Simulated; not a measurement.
With LDA (plane waves, PAW), Ca$_{3}$SnO in the anti-perovskite structure (Pm-3m) relaxes to a = 4.706 Å. Sn has 12 nearest neighbours from 3.33 Å (cuboctahedral); O has 6 nearest neighbours from 2.35 Å (octahedral). Its formation energy from the elements is -1.80 eV/atom, with no fitted shifts.

Electronic character: no gap, with almost no states at the Fermi level (zero-gap or semimetallic).

An equation-of-state fit gives a bulk modulus of 66.8 GPa. The relaxed-ion elastic constants in GPa are C11 = 133, C12 = 33.8, C44 = 57.7. The elastic constants imply a Debye temperature near 436 K. The highest mode at Γ lies at 314 cm^-1.

The workflow started from a Materials Project entry (that database holds measured and hypothetical structures alike); the Crystallography Open Database files this formula in space group No. 221, but the cells were not matched. Its standing as an ambient phase is unchecked. The LDA relaxation kept the symmetry of its start; of distortions, only those at the zone centre were tested. As this level gives no gap, shear constants depend on the k-mesh and smearing (Fermi–Dirac, 0.1 eV here). As this level gives no gap, phonon frequencies hold no LO–TO term and depend on the k-mesh and smearing (Fermi–Dirac, 0.1 eV here). The references are the lowest solids computed at this level, not always the standard phases (solids in place of the gases). Spin–orbit coupling is left out wherever it is not named.

Potentials: the later of the program's two PAW sets.
